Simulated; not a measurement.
## How settings move the results for TiRe

```yaml
crystal:
  lattice:
    - [3.10808, 0.00000, 0.00000]
    - [0.00000, 3.10808, 0.00000]
    - [0.00000, 0.00000, 3.10808]
  atoms:
    - { symbol: Ti, position: [0.50000, 0.50000, 0.50000] }
    - { symbol: Re, position: [0.00000, 0.00000, 0.00000] }
```

Atom numbers follow the list: Ti1, Re2.

Conventional cell: a = 3.108 Å, b = 3.108 Å, c = 3.108 Å, α = 90.00°, β = 90.00°, γ = 90.00°. Ti (atom 1) has 8 Re at 2.69 Å as nearest neighbours. Around Re (atom 2) lie 8 Ti at 2.69 Å.

The cell is the one relaxed in the Materials Project (mp-2179), not relaxed further here; entries there can be hypothetical.

Spin polarisation is left out, and whether a magnetic state lies lower isn't shown here.

No spin–orbit coupling, which matters for the heavy atoms here.

Method: DFT, r2SCAN, all-electron LAPW, scalar-relativistic.

Sampling and basis: a Γ-centred 12×12×12 k mesh, Fermi–Dirac smearing of 0.05 eV, basis error target 0.25 meV/atom, no spin polarisation. One setting is then changed at a time.

| basis error target (meV/atom) | free energy less the base's (meV/atom) | P (GPa) | cutoff chosen (eV) |
| --- | --- | --- | --- |
| 0.25 (base) | 0.0 | -1.30 | 314 |
| 3 | ? | -1.30 | 239 |
| 10 | ? | -1.28 | 205 |
| 30 | 5.2 | -1.24 | 176 |
| 0.1 | 0.0 | -1.30 | 344 |

Q: What belongs in the row "3", column "free energy less the base's (meV/atom)"?

A: 0.5.

Q: What belongs in the row "10", column "free energy less the base's (meV/atom)"?

A: 1.9.

Time and hardware: 5 timed runs behind this (inputs of 2 atoms) took 18 to 66 s of wall time each (median 26 s), on one thread (processor not recorded). The program was a development build.
